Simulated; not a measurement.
An input:

Input:
```yaml
crystal:
  lattice:
    - [1.9597485775, 1.1314613688, 6.40051]
    - [-1.9597485775, 1.1314613688, 6.40051]
    - [0.0, -2.2629227376, 6.40051]
  atoms:
    - { symbol: Si, position: [0.9375, 0.9375, 0.9375] }
    - { symbol: Si, position: [0.0625, 0.0625, 0.0625] }
    - { symbol: Ge, position: [0.4375, 0.4375, 0.4375] }
    - { symbol: Ge, position: [0.5625, 0.5625, 0.5625] }
kpoints:
  mp_grid: { grid: [7, 7, 7] }
basis: { xc_grid: 2 }
hamiltonian:
  xc: pbesol
  pseudopotentials: { kind: paw }
scf:
  occupations: { method: gaussian, width: 0.05 }
relax:
  f_tol: 0.02
  max_steps: 150
  cell: {}
output: { eigenvalues: true }
```

Problem. How many symmetry operations and irreducible k-points will the run report?

Solution. 12 operations, 44 of 343 k-points.

Problem. With a cutoff of 420 eV, how many plane waves at Γ?

Solution. 1701.

It took very roughly 30 core-seconds on shared server cores.

Space group R-3m. The start of the workflow was typed in or built on a structure type; neither database checked (COD, Materials Project) lists it. Its standing as an ambient phase is unchecked. The PBEsol relaxation kept the symmetry of its start; whether a distortion lowers the energy is not shown.

Potentials: the later of the program's two PAW sets.

The program is a plane-wave DFT code.
